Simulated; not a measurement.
TiPbO3:
```
CELL_PARAMETERS angstrom
      3.93556     0.00000     0.00000
      0.00000     3.93556     0.00000
      0.00000     0.00000     3.93556
ATOMIC_POSITIONS crystal
  Ti 0.50000 0.50000 0.50000
  Pb 0.00000 0.00000 0.00000
  O  0.50000 0.00000 0.50000
  O  0.00000 0.50000 0.50000
  O  0.50000 0.50000 0.00000
```

Relaxed with r²SCAN. Special points in fractions of this cell's reciprocal vectors: Γ (0.000, 0.000, 0.000); X (0.000, 0.500, 0.000); M (0.500, 0.500, 0.000); R (0.500, 0.500, 0.500).

Q: List the band energies nearest the valence-band maximum at these points for DFT-r²SCAN with spin–orbit coupling with PAW potentials.

A: In eV from the valence-band maximum; about four levels below and three above (degenerate sets whole), none deeper than 8.9 eV; points with the same levels are listed once.

```tsv
k	below	above
Γ	-1.10 -1.10 -1.10 -1.10	1.89 1.89 1.89 1.89
X	-1.10 -1.10 0.00 0.00	1.91 1.91 2.83 2.83
M	-1.51 -1.51 -0.46 -0.46	3.57 3.57 3.59 3.59
R	-0.50 -0.50 -0.50 -0.50	3.71 3.71 3.97 3.97 3.97 3.97
```

Space group Pm-3m (cubic perovskite). This is a known high-temperature phase of the composition, computed here at zero pressure and temperature. The cell was relaxed with r²SCAN under the symmetry of its start. At this level the phase is dynamically unstable (imaginary phonons). No spin polarisation was allowed.

Potentials: the earlier of the program's two PAW sets.
